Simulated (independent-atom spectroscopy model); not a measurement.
**Photoelectron survey of CeO₂**

Material: CeO₂, density 7.22 g/cm³ (nominal value). Simulated survey. Each area is atoms × Dirac-Hartree-Slater cross section × dipole angular factor (unpolarised light) × TPP-2M mean free path, with flat transmission and tabulated elemental binding energies, so there are no chemical shifts. The TPP-2M gap parameter is 3.2 eV. Listed are full shells bound by more than 14 eV, with kinetic energy above 150 eV and area above 1 % of the strongest (a doublet is listed only if both partners pass the cuts on binding and kinetic energy, and then whole if its stronger partner passes 1 %); Auger lines and the 2s levels of N, O and F are left out, and shallow levels are bands in real solids.

Conditions: photon energy 1486.7 eV, 45° between source and analyser.

Peaks as binding energy (eV) (assignment, relative intensity): 17.0 (Ce 5p3/2, 2.8), 19.8 (Ce 5p1/2, 1.4), 37.8 (Ce 5s, 1.4), 109.0 (Ce 4d, 41.5), 206.5 (Ce 4p3/2, 16.1), 223.2 (Ce 4p1/2, 7.7), 291.0 (Ce 4s, 6.0), 532.0 (O 1s, 23.6), 883.8 (Ce 3d5/2, 100.0), 902.4 (Ce 3d3/2, 68.0), 1187.0 (Ce 3p3/2, 26.6), 1274.0 (Ce 3p1/2, 10.0).

**Question.** How do the shares of the listed intensity compare with the atomic fractions?

**Answer.** Ce: 92.3 % of the intensity, 33.3 % of the atoms; O: 7.7 % of the intensity, 66.7 % of the atoms. Subshell cross sections and mean free paths differ from peak to peak.
